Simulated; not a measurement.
ZrO$_{2}$ in space group P4_2/nmc (No. 137; Zr on 2a, O on 4d) under volume change, PBE in a plane-wave PAW code, shape and atoms relaxed at each volume.

```tsv
V (Å³/atom)	E − E(relaxed) (meV/atom)	P (GPa)	gap on the k-mesh (eV)
10.506	56.8	19.48	4.02
10.852	23.5	11.65	4.07
11.198	5.5	5.24	4.07
11.545	0.0	-0.01	4.04
11.891	(withheld)	(withheld)	(withheld)
12.237	(withheld)	(withheld)	(withheld)
12.584	36.3	-9.95	4.02
```

Problem. Complete the blanks.

Solution. 
- 11.891, E − E(relaxed) (meV/atom): 4.7
- 11.891, P (GPa): -4.18
- 11.891, gap on the k-mesh (eV): 4.02
- 12.237, E − E(relaxed) (meV/atom): 17.4
- 12.237, P (GPa): -7.46
- 12.237, gap on the k-mesh (eV): 4.01

Problem. What does a third-order Birch–Murnaghan fit give for V₀, B₀ and B′?

Solution. V₀ = 11.55 Å³/atom, B₀ = 153 GPa, B′ = 6.4.

This is a known high-temperature phase of the composition, computed here at zero temperature. The PBE relaxation kept the symmetry of its start; whether a distortion lowers the energy is not shown. The run is not spin-polarised. Scalar-relativistic: spin–orbit coupling is off unless named, which matters more the heavier the elements.

Potentials: the later of the program's two PAW sets.
